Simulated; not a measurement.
The relaxed structure here is a generated cell of AlP: the first start was made by a random draw of sites in a space group, and the end was not matched to a known phase here, so it may be hypothetical. Known forms of AlP include space group No. 216.

One stationary structure of AlP. Space group P2/m (No. 10). Method: PBEsol (plane waves to 420 eV, PAW, scalar-relativistic).

```xyz
2
Lattice="2.7704 0.0000 0.0000 0.0000 3.4893 0.0000 -1.3250 0.0000 3.2865" Properties=species:S:1:pos:R:3 pbc="T T T"
Al     0.0000     0.0000     0.0000
P     -0.6625     1.7447     1.6433
```

For AlP, the volume per atom comes out as 15.89 Å³ and the band gap is zero (metallic). The density of states at the Fermi level is about 0.28 states/eV/atom (0.05 eV Fermi–Dirac broadening, 18×13×14 k-mesh) and the shortest distances is Al–P 2.49 Å; Al–Al 2.77 Å; P–P 2.77 Å. The k-mesh is 18×13×14.

Band energies at high-symmetry points (eV from the Fermi level; labels of this space group; no spin-orbit coupling), from −5 eV up to 3.6 eV:

```tsv
point	energies
Γ	-3.03 -2.02 -1.44 2.08
Z	-0.85 3.18 3.27
D	-4.99
B	-1.49 2.15 2.29 2.38 3.55
A	-2.41 -0.73 -0.02
E	-4.95 -2.15 -1.29 1.86 2.88
C2	-2.54 -1.20 2.44 2.55
Y2	-2.69 -0.27 0.48
```

No spin polarisation in the result.

The run could not lower the symmetry of its start; a shaken copy of this end point relaxes with PBEsol to P6₃/mmc (No. 194), 0.37 eV/atom lower.
